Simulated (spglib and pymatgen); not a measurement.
**GaFe₃: a form to analyse**

```cif
data_Fe3Ga
_chemical_formula_sum 'Ga1 Fe3'
_space_group_name_H-M_alt 'Pm-3m'
_space_group_IT_number 221
_space_group_name_Hall '-P 4 2 3'
_cell_length_a 3.63803
_cell_length_b 3.63803
_cell_length_c 3.63803
_cell_angle_alpha 90.000
_cell_angle_beta 90.000
_cell_angle_gamma 90.000
loop_
_atom_site_label
_atom_site_type_symbol
_atom_site_symmetry_multiplicity
_atom_site_Wyckoff_symbol
_atom_site_fract_x
_atom_site_fract_y
_atom_site_fract_z
_atom_site_occupancy
Ga1 Ga 1 a 0.00000 0.00000 0.00000 1
Fe1 Fe 3 c 0.00000 0.50000 0.50000 1
```

Q: List the strongest reflections for Fe Kα radiation (λ = 1.93735 Å).

A: Simulated powder pattern, Fe Kα, λ = 1.93735 Å (kinematic, ideal powder, no thermal factors, no anomalous dispersion; the 30 strongest lines at most, above 1 %, up to 2θ = 90°):

```
2θ (°)  d (Å)  I/Imax (%)    hkl
------  -----  ----------  -----
30.88   3.638         1.0  (100)
54.93   2.100         100  (111)
64.35   1.819          46  (200)
```

Coordinates from mp-19870 of the Materials Project (computed, not measured). (spglib and pymatgen; tolerance 0.01 Å.)
